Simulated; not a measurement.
RbF:
```
CELL_PARAMETERS angstrom
      0.00000     2.87168     2.87168
      2.87168     0.00000     2.87168
      2.87168     2.87168     0.00000
ATOMIC_POSITIONS crystal
  Rb 0.00000 0.00000 0.00000
  F  0.50000 0.50000 0.50000
```

Relaxed with PBE.

**Question.** Give the optical modes at the zone centre with their infrared and Raman activity from DFPT, PBE in a plane-wave PAW code.

**Answer.** Transverse frequencies, without the LO–TO term; a row sums one degenerate level.

| ω (cm⁻¹) | degeneracy | IR ((D/Å)²/amu) | Raman (Å⁴/amu) | activity | symmetry |
|---|---|---|---|---|---|
| 132 | 3 | 6.33 | 0 | IR | T1u |

**Question.** How high does the top mode go among those that the LO–TO term moves?

**Answer.** 252 cm⁻¹ for q along x.

Space group Fm-3m (rock salt). Symmetry was held in the PBE relaxation; phonons on a q-mesh show no instability.

Potentials: the later of the program's two PAW sets.
